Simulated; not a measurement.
A starting guess for NbP:

```
CELL_PARAMETERS angstrom
      2.97866     0.00000     0.00000
      0.00000     2.97866     0.00000
      0.00000     0.00000     2.97866
ATOMIC_POSITIONS crystal
  Nb 0.00000 0.00000 0.00000
  P  0.50000 0.50000 0.50000
```

What pressure does r²SCAN in a plane-wave PAW code find here?

33.0 GPa.

Cell and atoms are relaxed under the start's symmetry. What changes?

The volume grows by 13.6 % and the energy changes by -166 meV/atom; space group Pm-3m. Structure at the end of this first relaxation, on a coarse k-mesh:
```
CELL_PARAMETERS angstrom
      3.10817     0.00000     0.00000
      0.00000     3.10817     0.00000
      0.00000     0.00000     3.10817
ATOMIC_POSITIONS crystal
  Nb 0.00000 0.00000 0.00000
  P  0.50000 0.50000 0.50000
```

The cell is a constructed one: a structure type filled with these elements; neither database checked (COD, Materials Project) lists it. COD files the formula under space group No. 141, so this cell is another polymorph or a model. Its standing as an ambient phase is unchecked. The r²SCAN relaxation kept the symmetry of its start; whether a distortion lowers the energy is not shown. The run is not spin-polarised.

Potentials: the earlier of the program's two PAW sets. The files were generated under PBE; for other functionals the program regenerates the frozen cores, and for LDA and PBEsol the local potential too.
